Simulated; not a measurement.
In DFT-LDA with PAW potentials, ScPt₃ in the Cu3Au type structure (Pm-3m) relaxes to a = 3.922 Å. Pt has 12 nearest neighbours from 2.77 Å (cuboctahedral). Against the elements it lies at -1104 meV/atom, with no fitted shifts.

Electronic character: metallic (no gap).

The bulk modulus is 244 GPa. The relaxed-ion elastic constants in GPa are C11 = 359, C12 = 188, C44 = 140. The elastic constants imply a Debye temperature near 346 K. The highest mode at Γ lies at 239 cm⁻¹.

The first step of the workflow began from a Materials Project structure, measured or hypothetical; the Crystallography Open Database files this formula in space group No. 221, but the cells were not matched. Whether it is the stable phase at ambient conditions was not checked. The cell was relaxed with LDA under the symmetry of its start; its stability against distortions is not shown here. The run is not spin-polarised. As this level gives no gap, shear constants depend on the k-mesh and smearing (Fermi–Dirac, 0.1 eV here). As this level gives no gap, phonon frequencies hold no LO–TO term and depend on the k-mesh and smearing (Fermi–Dirac, 0.1 eV here). The references are the lowest solids computed at this level, not always the standard phases. Scalar-relativistic: spin–orbit coupling is off unless named, which matters more the heavier the elements.

Potentials: the later of the program's two PAW sets.
